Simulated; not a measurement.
The relaxed structure here is a generated cell of Hf: the first start was made by placing the elements on the sites of a structure type, and the end was not matched to a known phase here, so it may be hypothetical. Known forms of Hf include space group No. 194.

The end point of a relaxation of Hf. Space group Ia-3d (No. 230). The numbers are results of PBE (plane waves to 420 eV, PAW, scalar-relativistic), not measurements.

```xyz
8
Lattice="-3.7863 3.7863 3.7863 3.7863 -3.7863 3.7863 3.7863 3.7863 -3.7863" Properties=species:S:1:pos:R:3 pbc="T T T"
Hf     0.9466     0.9466     0.9466
Hf    -0.9466     2.8397     0.9466
Hf     2.8397     0.9466    -0.9466
Hf     0.9466    -0.9466     2.8397
Hf     2.8397     2.8397     2.8397
Hf     0.9466     4.7329    -0.9466
Hf     4.7329    -0.9466     0.9466
Hf    -0.9466     0.9466     4.7329
```

| Item | Result |
|---|---|
| Volume per atom | 27.14 Å³ |
| Band gap | no gap (metallic) |
| Density of states at the Fermi level | about 2.1 states/eV/atom (0.05 eV Fermi–Dirac broadening, 9×9×9 k-mesh) |
| Shortest distances | Hf–Hf 2.68 Å |
| k-mesh | 9×9×9 |

Band energies at high-symmetry points (eV from the Fermi level; labels of this space group; no spin-orbit coupling), from −5 eV up to 1.9 eV:

```csv
point,energies
Γ,-1.99 -1.99 -1.80 -1.80 -1.80 -1.48 -1.34 -1.34 -1.34 -0.64 -0.64 -0.64 -0.40 -0.40 -0.40 -0.25 -0.25 -0.19 -0.19 -0.19 0.25 1.42 1.42 1.48 1.48 1.48
H,-2.99 -2.99 -2.99 -2.99 -2.99 -2.99 -1.29 -1.29 -1.29 -1.29 -1.29 -1.29 0.34 0.34 0.49 0.49 0.49 0.49 0.77 0.77 0.77 0.77 0.77 0.77 1.84 1.84 1.84 1.84 1.84 1.84
N,-4.33 -4.33 -2.68 -2.68 -1.71 -1.71 -1.54 -1.54 -1.32 -1.32 -0.49 -0.49 -0.39 -0.39 -0.14 -0.14 -0.04 -0.04 0.60 0.60 0.81 0.81 0.94 0.94 1.44 1.44
P,-3.71 -3.71 -3.71 -3.71 -1.72 -1.72 -1.72 -1.72 -0.41 -0.41 -0.41 -0.41 -0.32 -0.32 -0.32 -0.32 0.22 0.22 0.22 0.22 0.65 0.65 0.65 0.65
```

No spin polarisation in the result.

The run could not lose the symmetry of its start: the end is stationary, and may be a saddle point rather than a minimum.
